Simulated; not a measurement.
An unnamed-code run. Input:

Unnamed-code input:
```yaml
crystal:
  lattice:
    - [3.6581131024, 0.0, 0.0]
    - [0.0, 3.6581131024, 0.0]
    - [0.0, 0.0, 8.1816459064]
  atoms:
    - { symbol: Zr, position: [0.0, 0.5, 0.7363171704] }
    - { symbol: Zr, position: [0.5, 0.0, 0.2636828296] }
    - { symbol: Ge, position: [0.0, 0.0, 0.0] }
    - { symbol: Ge, position: [0.5, 0.5, 0.0] }
    - { symbol: Se, position: [0.5, 0.0, 0.6198773811] }
    - { symbol: Se, position: [0.0, 0.5, 0.3801226189] }
kpoints:
  mp_grid: { grid: [11, 11, 5] }
basis: { xc_grid: 2 }
hamiltonian:
  xc: lda
  pseudopotentials: { kind: paw }
scf:
  occupations: { method: gaussian, width: 0.05 }
relax:
  f_tol: 0.002
  max_steps: 60
  cell: { stress_tol: 0.015 }
output: { eigenvalues: true }
```

Output (shortened):

```
Relaxation: its limit of steps is 60 (relax.max_steps)
Pseudopotentials: kind: paw
Pseudopotential: Zr, paw, valence charge 12
Pseudopotential: Ge, paw, valence charge 14
Pseudopotential: Se, paw, valence charge 16
Functional definition: SPW92
Crystal: 6 atoms, lattice volume = 109.485 Å³
Basis set: ecut = 420 eV, 2147 PW (Γ), exchange–correlation on 50×50×120 points (8 copies of the dense FFT grid, shifted against one another)
Bands: 51, of which v1, the nominal top of the filled ones, is band 42 counted from 1 (41 counted from 0)
Symmetry: 16 space group operations
Space group: P4/nmm (ITA 129), of the structure as read, at distance tolerance 4.8e-5 Å
k-points: 63 of 605
PAW frozen core: Zr, regenerated for the run's functional, and the local potential with it
PAW frozen core: Ge, regenerated for the run's functional, and the local potential with it
PAW frozen core: Se, regenerated for the run's functional, and the local potential with it
Initial wavefunctions: pseudopotential atomic-orbital guess
Eigensolver: davidson
Functional: x = slater, c = lda
all-band conjugate gradients solve this SCF's bands
SCF 1 converged in 7 iterations: F = -27359.883416 eV  dr2 = 1.07e-8
relax step   1: F+E_penalty+E_count = -27359.88341616 eV  Δ(F+E_penalty+E_count) = +0.000e0 eV  max|allowed force component| = 2.334e-2 eV/Å  Δτ_max = 0.0000 Å  P = -0.012 GPa  Ω = 109.485 Å³  (7 SCF iters, dr2 threshold 1.00e-7 eV, accepted)
density extrapolation: transplant  |δρ|_rms = 3.651e-2 e/Å³  SAD shift = 6.363e-3 e/Å³
Crystal: 6 atoms, lattice volume = 109.511 Å³
Initial density: handed on by an earlier stage of this run
Initial wavefunctions: those handed on with the density
SCF 2 converged in 6 iterations: F = -27359.883311 eV  dr2 = 9.32e-10
relax step   2: F+E_penalty+E_count = -27359.88331076 eV  Δ(F+E_penalty+E_count) = +1.054e-4 eV  max|allowed force component| = 4.934e-2 eV/Å  Δτ_max = 0.0055 Å  P = -0.003 GPa  Ω = 109.511 Å³  energy of the carried Pulay correction = -6.361e-6 eV  (6 SCF …
density extrapolation: transplant  |δρ|_rms = 3.652e-2 e/Å³  SAD shift = 3.866e-3 e/Å³
Crystal: 6 atoms, lattice volume = 109.486 Å³
SCF 3 converged in 8 iterations: F = -27359.883475 eV  dr2 = 1.88e-12
relax step   3: F+E_penalty+E_count = -27359.88347481 eV  Δ(F+E_penalty+E_count) = -5.865e-5 eV  max|allowed force component| = 2.357e-3 eV/Å  Δτ_max = 0.0021 Å  P = +0.001 GPa  Ω = 109.486 Å³  energy of the carried Pulay correction = -2.258e-7 eV  (8 SCF iters, accepted)
density extrapolation: transplant  |δρ|_rms = 3.651e-2 e/Å³  SAD shift = 2.671e-3 e/Å³
Crystal: 6 atoms, lattice volume = 109.495 Å³
SCF 4 converged in 6 iterations: F = -27359.883472 eV  dr2 = 2.82e-11
relax step   4: F+E_penalty+E_count = -27359.88347247 eV  Δ(F+E_penalty+E_count) = +2.341e-6 eV  max|allowed force component| = 2.256e-3 eV/Å  Δτ_max = 0.0006 Å  P = -0.005 GPa  Ω = 109.495 Å³  energy of the carried Pulay correction = -2.344e-6 eV  (6 SCF …
density extrapolation: transplant  |δρ|_rms = 3.651e-2 e/Å³  SAD shift = 1.379e-3 e/Å³
Crystal: 6 atoms, lattice volume = 109.489 Å³
SCF 5 converged in 7 iterations: F = -27359.883475 eV  dr2 = 4.29e-13
relax step   5: F+E_penalty+E_count = -27359.88347481 eV  Δ(F+E_penalty+E_count) = -2.910e-9 eV  max|allowed force component| = 7.928e-5 eV/Å  Δτ_max = 0.0003 Å  P =  0.000 GPa  Ω = 109.489 Å³  energy of the carried Pulay correction = -9.058e-7 eV  (7 SCF iters, accepted)
Crystal: 6 atoms, lattice volume = 109.489 Å³
Initial wavefunctions: pseudopotential atomic-orbital guess (no wavefunctions were taken with the density)
SCF 6 converged in 8 iterations: F = -27359.883475 eV  dr2 = 1.52e-17
relax step   6: F+E_penalty+E_count = -27359.88347519 eV  Δ(F+E_penalty+E_count) = -3.816e-7 eV  max|allowed force component| = 8.130e-5 eV/Å  Δτ_max = 0.0000 Å  P =  0.000 GPa  Ω = 109.489 Å³  stress off target by 1.04e-3 GPa  SCF on the basis re-selected at …
SCF converged after 8 iterations
Stability not checked: this state was not tested for a lower state beside it, because too few of the mixer's solves of this state at the end of the SCF gave a …
Free energy (F): -27359.883475 eV
Harris-Foulkes:  -27359.883475 eV  (|F-HF|=7.28e-12)
Internal energy: -27359.882500 eV  (E = F + TS)
E sigma→0 (E₀):  -27359.882987 eV
Entropy (-TS):   -0.000976 eV (-0.163 meV/atom)
Fermi energy:    14.481552 eV
--- Per-component energies (eV) ---
  E_band       = -938.470596
  E_kinetic    = 1141.170159
  E_local      = -9496.733454  (includes V_loc(G=0)·N_el)
  E_nonlocal   = -167.975431
  E_hartree    = 4338.985346
  E_xc         = -686.893845
  E_vxc        = -719.391284  (∫ρ·V_xc dr)
  E_paw        = -13234.635852  (= ΣΔE_a)
  E_vpaw       = -373.510681  (= ΣTr[D̂ρ^β])
  E_aug_tail   = -0.000596  (compensation charges beyond the density's cutoff)
  E_ewald      = -9262.791005
  E_core_change = 8.992179  (= ΣΔE_core)
  E_smearing   = -0.000976  (= −TS)
  E_closure    =  0.000000  (closes the sum)
  Σ components = -27359.883475   (vs F -27359.883475, Δ=0.00e0)
--- Forces (eV/Å), atoms counted from 1 ---
  atom   1  Zr     0.00000000     0.00000000    -0.00008130
  atom   2  Zr     0.00000000     0.00000000     0.00008130
  atom   3  Ge     0.00000000     0.00000000     0.00000000
  atom   4  Ge     0.00000000     0.00000000     0.00000000
  atom   5  Se     0.00000000     0.00000000     0.00004881
  atom   6  Se     0.00000000     0.00000000    -0.00004881
  max |Σ_I F_I| component: 2.08e-17 eV/Å
--- Stress (GPa, compression-positive) ---
       -0.001016       0.000000       0.000000
        0.000000      -0.001016       0.000000
        0.000000       0.000000       0.001043
  P = ⅓ Tr σ = -0.0003 GPa (-0.003 kbar)
  The stress holds the Pulay correction. Without it, at fixed plane waves, as pw.x and ABINIT print it: P = -0.0398 GPa
  The stress includes an estimate of the error left by incomplete SCF convergence (largest component  0.0000 GPa; it does not cover the PAW one-centre terms).
--- Band table (eV; the first three rows and the last of 63) ---
  k-point 0: bands = ["-34.9582", "-34.9581", "-34.0459", "-34.0434", "-34.0374", "-34.0360", "-34.0249", "-34.0249", "-34.0219", "-34.0219", "-34.0190", "-34.0186", "-13.1229", "-13.0770", "-13.0244", "-13.0244", "-13.0243", "-13.0243", "-10.4341", …
  k-point 1: bands = ["-34.9584", "-34.9579", "-34.0459", "-34.0434", "-34.0374", "-34.0360", "-34.0249", "-34.0249", "-34.0219", "-34.0219", "-34.0190", "-34.0186", "-13.1196", "-13.0803", "-13.0265", "-13.0265", "-13.0222", "-13.0222", "-10.4341", …
  k-point 2: bands = ["-34.9585", "-34.9578", "-34.0459", "-34.0434", "-34.0374", "-34.0360", "-34.0249", "-34.0249", "-34.0219", "-34.0219", "-34.0190", "-34.0186", "-13.1125", "-13.0875", "-13.0279", "-13.0279", "-13.0209", "-13.0209", "-10.4341", …
  k-point 62: bands = ["-34.9421", "-34.9421", "-34.0403", "-34.0403", "-34.0350", "-34.0350", "-34.0255", "-34.0254", "-34.0218", "-34.0218", "-34.0191", "-34.0191", "-13.1754", "-13.1744", "-13.1710", "-13.1700", "-13.0580", "-13.0576", "-10.2985", …
  band table: 51 of 51 bands, residual norms ≤ 1.0e-3 eV
--- Relaxed structure (5 steps of the walk, 3 accepted, 1 SCFs on fresh bases) ---
  F+E_penalty+E_count = -27359.88347519 eV   max|allowed force component| = 8.130e-5 eV/Å   (the final SCF, on the basis selected at the relaxed cell)
to start a new deck from the relaxed geometry:
  cell:  # Å, volume = 109.4888 Å³
    - [3.657115081856622, 0.0, 0.0]
    - [0.0, 3.657115081856622, 0.0]
    - [0.0, 0.0, 8.186386753597187]
  atoms:
    - { symbol: Zr, position: [0.0, 0.5, 0.736579790938868] }
    - { symbol: Zr, position: [0.5, 0.0, 0.2634202090611323] }
    - { symbol: Ge, position: [0.0, 0.0, 0.0] }
    - { symbol: Ge, position: [0.5, 0.5, 0.0] }
    - { symbol: Se, position: [0.5, 0.0, 0.6199393086750025] }
    - { symbol: Se, position: [0.0, 0.5, 0.38006069132499776] }
```

Cost: around 2.2 core-minutes (rough) on shared cores.

The workflow started from a Materials Project entry (that database holds measured and hypothetical structures alike); the Crystallography Open Database files this formula in space group No. 129, but the cells were not matched. Whether it is the stable phase at ambient conditions was not checked. Symmetry was held in the LDA relaxation; whether a distortion lowers the energy is not shown. The run is not spin-polarised. Spin–orbit coupling is left out wherever it is not named.

Potentials: the later of the program's two PAW sets.

The unnamed code is a plane-wave DFT program.
